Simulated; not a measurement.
According to the unnamed program at the r²SCAN level (PAW), Mn in the diamond structure (Fd-3m) relaxes to a = 5.535 Å. Mn has 4 nearest neighbours from 2.40 Å (tetrahedral).

Electronic character: metallic (no gap). The magnetic state found is antiferromagnetic.

An equation-of-state fit gives a bulk modulus of 25.5 GPa.

The start of the workflow was typed in or built on a structure type; neither database checked (COD, Materials Project) lists it. It is not the phase usual at ambient conditions (space group No. 217). Symmetry was held in the r²SCAN relaxation, as lowered by the spin order; whether a distortion lowers the energy is not shown. Spin order of the final state: antiferromagnetic, chosen from 4 collinear starts compared on coarse meshes in the unrelaxed structure with a = 6.28 Å (ties went to the first, and starts can fall back to one state), not a proven ground state. Other orbital occupations within this spin state were not tried. For itinerant 3d metals, meta-GGAs of the SCAN family and hybrids are commonly reported to give too large moments.

Potentials: the later of the program's two PAW sets.
